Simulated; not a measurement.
**From formation energies to a reaction energy: Ga2B3Sb5**

The calculation used an electronic-structure code, DFT PBE, scalar-relativistic, plane waves, PAW. All cells share a 420 eV cutoff and Γ-centred k meshes spaced at most about 0.3 Å⁻¹ (about 0.25 or finer for metals, 2π included). No spin polarisation.

The zero of energy is the elements' standard structures at the same level; no fitted shifts are applied.

All energies are static (0 K, no zero-point motion). Spin–orbit coupling, which can matter for Sb, is left out.

A trial structure of Ga2B3Sb5 (reached from: Ga and B ordered on zinc blende sites; relaxed: space group I-4m2 (No. 119), a = 3.958 Å, c = 28.769 Å) has a formation energy of 0.296 eV/atom. At its composition the lowest mixture among the elements and 3 reference phases computed alike (others may be missing) consists of these:

```
       phase   source  ΔE_f (eV/atom)
   B (solid)  element           0.000
  Sb (solid)  element          -0.002
GaSb (F-43m)      COD          -0.166
```

The lowest database cell of Sb (-0.002) lies slightly below the reference, hence the non-zero entry.

Question: Write the balanced decomposition and find its energy per atom, per formula unit and per mole of formula units.

Answer: Balancing Ga, B and Sb gives Ga2B3Sb5 → 3 B + 3 Sb + 2 GaSb. The left side holds 10 atoms, and the products take 3/10 (B), 3/10 (Sb) and 4/10 (GaSb) of them. The mixture therefore lies at 3/10 × (0.000) + 3/10 × (-0.002) + 4/10 × (-0.166) = -0.067 eV/atom. The reaction energy is -0.067 − (0.296) = -0.363 eV/atom. Times 10 atoms that is -3.630 eV per Ga2B3Sb5, and times 96.485 it is -350 kJ per mole of Ga2B3Sb5. Decomposition is downhill, so the trial structure is unstable against this mixture.
